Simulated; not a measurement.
A starting guess for TeMo:

```yaml
crystal:
  lattice:
    - [0.00000, 2.74923, 2.74923]
    - [2.74923, 0.00000, 2.74923]
    - [2.74923, 2.74923, 0.00000]
  atoms:
    - { symbol: Mo, position: [0.00000, 0.00000, 0.00000] }
    - { symbol: Te, position: [0.50000, 0.50000, 0.50000] }
```

Question: What pressure does DFT-PBE with PAW potentials find here?

Answer: 4.7 GPa.

Question: Cell and atoms are relaxed under the start's symmetry. What changes?

Answer: The volume grows by 3.9 % and the energy changes by -11 meV/atom; space group Fm-3m. Structure at the end of this first relaxation, on a coarse k-mesh:
```yaml
crystal:
  lattice:
    - [0.00000, 2.78471, 2.78471]
    - [2.78471, 0.00000, 2.78471]
    - [2.78471, 2.78471, 0.00000]
  atoms:
    - { symbol: Mo, position: [0.00000, 0.00000, 0.00000] }
    - { symbol: Te, position: [0.50000, 0.50000, 0.50000] }
```

The start of the workflow was typed in or built on a structure type; neither database checked (COD, Materials Project) lists it. Its standing as an ambient phase is unchecked. The cell was relaxed with PBE under the symmetry of its start; whether a distortion lowers the energy is not shown. The run is not spin-polarised. Its formation energy is positive at this level, so the cell may be metastable or incomplete. Spin–orbit coupling is left out wherever it is not named.

Potentials: the earlier of the program's two PAW sets.
